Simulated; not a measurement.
Cu:
```xyz
1
Lattice="0.0000 1.7816 1.7816 1.7816 0.0000 1.7816 1.7816 1.7816 0.0000" Properties=species:S:1:pos:R:3 pbc="T T T"
Cu     0.0000     0.0000     0.0000
```

Relaxed with PBEsol. Special points in fractions of this cell's reciprocal vectors: Γ (0.000, 0.000, 0.000); X (0.500, 0.000, 0.500); U (0.625, 0.250, 0.625); K (0.375, 0.375, 0.750); L (0.500, 0.500, 0.500); W (0.500, 0.250, 0.750).

Task: List the band energies nearest the Fermi level at these points for plane-wave PAW PBEsol.

Result: In eV from the Fermi level; about four levels below and three above (degenerate sets whole), none deeper than 8.9 eV; … stands for higher levels left out; points with the same levels are listed once.

```
k                          below   above
-  -----------------------------  ------
Γ  -3.11 -3.11 -3.11 -2.21 -2.21       …
X        -4.62 -1.61 -1.44 -1.44  1.41 …
U        -4.25 -2.85 -2.07 -1.65  4.42 …
L  -3.14 -3.14 -1.59 -1.59 -1.19       …
W        -3.67 -3.67 -2.26 -1.44       …
```

Space group Fm-3m (fcc (Cu type)). The PBEsol relaxation kept the symmetry of its start. The run is not spin-polarised.

Potentials: the earlier of the program's two PAW sets. The files were generated under PBE; for other functionals the program regenerates the frozen cores, and for LDA and PBEsol the local potential too.
